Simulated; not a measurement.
MnGa$_{2}$S$_{4}$ in space group I-4 (No. 82; Mn on 2d, Ga on 2c, Ga on 2b, S on 8g) at seven volumes, the unnamed program at the r²SCAN level (PAW), shape and atoms relaxed at each. One row is withheld.

| V (Å³/atom) | P (GPa) | gap on the k-mesh (eV) |
|---|---|---|
| 19.903 | 5.09 | 1.76 |
| 20.560 | 3.12 | 1.88 |
| 21.216 | 1.45 | 1.98 |
| 21.872 | 0.00 | 2.06 |
| 22.528 | -1.25 | 2.09 |
| 23.184 | -2.33 | 2.12 |
| 23.840 | ? | ? |

Problem. Fit the shown pressures and predict the withheld one.

Solution. Third-order Birch–Murnaghan: P = (3/2)B₀(x^(7/2) − x^(5/2))[1 + (3/4)(B′ − 4)(x − 1)] with x = (V₀/V)^(2/3). Least squares on the six rows gives V₀ = 21.871 Å³/atom, B₀ = 44.80 GPa, B′ = 3.94. At V = 23.840, x = 0.9442 and P = -3.26 GPa. The run itself gave -3.28 GPa.

Problem. Do the same for the gap.

Solution. A parabola in y = ln(V/V₀) gives E_g = 2.05 + (1.9)y + (-13)y² eV; at y = 0.0862 that is 2.12 eV. The run gave 2.16 eV.

The first step of the workflow began from a Materials Project structure, measured or hypothetical; the Crystallography Open Database copy checked does not list it. COD files the formula under space group No. 15. Its standing as an ambient phase is unchecked. The r²SCAN relaxation kept the symmetry of its start; its stability against distortions is not shown here. Magnetic state: ferromagnetic, chosen from 3 collinear starts compared on coarse meshes (ties went to the first, and starts can fall back to one state), not a proven ground state. Other orbital occupations within this spin state were not tried. No Hubbard U is applied. Scalar-relativistic: spin–orbit coupling is off unless named, which matters more the heavier the elements.

Potentials: the later of the program's two PAW sets.
